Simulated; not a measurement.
Property card for Ag

Ag:
```yaml
crystal:
  lattice:
    - [-2.59944, 2.59944, 1.36210]
    - [2.59944, -2.59944, 1.36210]
    - [2.59944, 2.59944, -1.36210]
  atoms:
    - { symbol: Ag, position: [0.00000, 0.00000, 0.00000] }
    - { symbol: Ag, position: [0.75000, 0.25000, 0.50000] }
```

Space group I4_1/amd (No. 141), β-Sn type; conventional cell a = b = 5.199 Å, c = 2.724 Å, α = β = γ = 90.00°.

Method: PBEsol (plane waves, PAW). The cell and atoms are relaxed at this level. Other levels are named where they apply.

**Cell and energy**

```yaml
volume_per_atom: 18.41 Å³
density: 9.73 g/cm³
```

**Electronic structure**

```yaml
electronic_character: metallic (no gap)
Density of states at the Fermi level: 0.26 states/eV per atom (mean over ±0.08 eV)
Gap with spin–orbit coupling: none (metallic)
```

**Mechanics**

```yaml
Bulk modulus (Birch–Murnaghan fit): 96.2 GPa
Pressure derivative B′: 5.6
```

**Phonons**

```yaml
highest_zone_centre_frequency: 177 cm⁻¹
zone_centre_stability: no imaginary mode at Γ
```

The start of the workflow was typed in or built on a structure type; neither database checked (COD, Materials Project) lists it. It is not the phase usual at ambient conditions (space group No. 225). The cell was relaxed with PBEsol under the symmetry of its start. The run is not spin-polarised. As this level gives no gap, phonon frequencies hold no LO–TO term and depend on the k-mesh and smearing (Fermi–Dirac, 0.1 eV here). Axis ratios of metals converge slowly with the k-mesh, so a and c are less sure than the volume. Scalar-relativistic: spin–orbit coupling is off unless named, which matters more the heavier the elements.

Potentials: the earlier of the program's two PAW sets. The files were generated under PBE; for other functionals the program regenerates the frozen cores, and for LDA and PBEsol the local potential too.
